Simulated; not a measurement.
The relaxed structure here is a generated cell of Si2W: the first start was made by placing the elements on the sites of a structure type, and the end was not matched to a known phase here, so it may be hypothetical. Known forms of Si2W include space group No. 139.

A relaxed structure of Si2W. Space group C2/m (No. 12). Computed with r2SCAN (plane waves to 500 eV, PAW, scalar-relativistic).

Space group C2/m (No. 12); a = 11.6258 Å, b = 4.8903 Å, c = 6.4235 Å, α = γ = 90.00°, β = 90.38°

```
atom  site  symmetry       x       y       z
----  ----  --------  ------  ------  ------
W       4i         m  0.1615  0.5000  0.2409
W       4i         m  0.0384  0.0000  0.3161
Si      4i         m  0.2386  0.0000  0.1070
Si      4g         2  0.0000  0.2661  0.0000
Si      8j         1  0.3468  0.2462  0.3883
```
(The calculation used a cell of 12 atoms; values per cell refer to that cell.)

- Volume per atom = 15.22 Å³
- Density = 8.73 g/cm³
- Band gap = no gap (metallic)
- Density of states at the Fermi level = about 0.28 states/eV/atom (0.05 eV Fermi–Dirac broadening, 10×8×7 k-mesh)
- Shortest distances = Si–Si 2.29 Å; Si–W 2.45 Å; W–W 2.53 Å
- k-mesh = 10×8×7

No spin polarisation in the result.

It was reached from a disturbed copy of a P4₂/mnm (No. 136) cell, against which it lies -0.40 eV/atom.
